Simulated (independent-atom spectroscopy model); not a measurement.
## X-ray reflectivity of Be / WSe₂ / GaN / Al₂O₃

Calculated: specular X-ray reflectivity by Parratt recursion with Névot-Croce roughness and Henke factors; no beam divergence or background; θ is the grazing angle of incidence, not 2θ. Photon energy 8047.8 eV; layers from the top.

| layer | density (g/cm³) | thickness (nm) | roughness of its top (nm) |
| --- | --- | --- | --- |
| Be | 1.76 | 14.3 | 0.88 |
| WSe₂ | 8 | 1.68 | 0.2 |
| GaN | 5.29 | 5.03 | 0.56 |
| Al₂O₃ | 3.95 | substrate | 0.64 |

(θ (°), log₁₀ R): (0.100, 0.00), (0.150, 0.00), (0.200, -0.01), (0.250, -0.04), (0.300, -0.50), (0.350, -0.81), (0.400, -1.08), (0.450, -1.50), (0.500, -1.98), (0.550, -2.16), (0.600, -2.17), (0.650, -2.25), (0.700, -2.42), (0.750, -2.66), (0.800, -2.86), (0.850, -2.85), (0.900, -2.76), (0.950, -2.76), (1.000, -2.87), (1.050, -3.05), (1.100, -3.21), (1.150, -3.27), (1.200, -3.30), (1.250, -3.37), (1.300, -3.50), (1.350, -3.64), (1.400, -3.75), (1.450, -3.78), (1.500, -3.78), (1.550, -3.81), (1.600, -3.89), (1.650, -3.99), (1.700, -4.08), (1.750, -4.14), (1.800, -4.20), (1.850, -4.28), (1.900, -4.37), (1.950, -4.47), (2.000, -4.55), (2.050, -4.60), (2.100, -4.65), (2.150, -4.69), (2.200, -4.74), (2.250, -4.79), (2.300, -4.84), (2.350, -4.89), (2.400, -4.94), (2.450, -4.99), (2.500, -5.04), (2.550, -5.10), (2.600, -5.14), (2.650, -5.18), (2.700, -5.22), (2.750, -5.25), (2.800, -5.29), (2.850, -5.32), (2.900, -5.35), (2.950, -5.39), (3.000, -5.43), (3.050, -5.46)

The reflectivity stays below one half from 0.3° on. Away from its ends the grid shows 1 minimum deeper than 0.02 in log₁₀ R, and log₁₀ R is -5.5 at 3.05°.
